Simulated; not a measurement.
CeTaN$_{3}$ (cubic perovskite, Pm-3m), plane-wave PAW PBEsol, all energies at zero smearing, with the estimated change up to a 700 eV cutoff added, with one set of potentials and settings (totals compare only within such a set). Cell of 5 atoms (1 Ce, 1 Ta, 3 N): -17433.655 eV.

```csv
element,reference phase,E (eV/atom)
Ce,"Fm-3m, 1 atoms in the cell",-6485.0530
Ta,"Im-3m, 1 atoms in the cell",-9807.4091
N,"Pa-3, 8 atoms in the cell",-378.4910
```

Formation energy per atom, worked out: (-17433.655 − 1×(-6485.0530) − 1×(-9807.4091) − 3×(-378.4910))/5 = -1.144 eV/atom (-110 kJ per mol of atoms), at 0 K, without zero-point energy or fitted corrections.

The start of the workflow was typed in or built on a structure type; neither database checked (COD, Materials Project) lists it. Whether it is the stable phase at ambient conditions was not checked. The cell was relaxed with PBEsol under the symmetry of its start. At this level the phase is dynamically unstable (imaginary phonons). The workflow began spin-polarised and lost its moments. The 4f shell is in the valence. No Hubbard U is applied. The references are the lowest solids computed at this level, not always the standard phases (solids in place of the gases). Scalar-relativistic: spin–orbit coupling is off unless named, which matters more the heavier the elements.

Potentials: the earlier of the program's two PAW sets. The files were generated under PBE; for other functionals the program regenerates the frozen cores, and for LDA and PBEsol the local potential too.
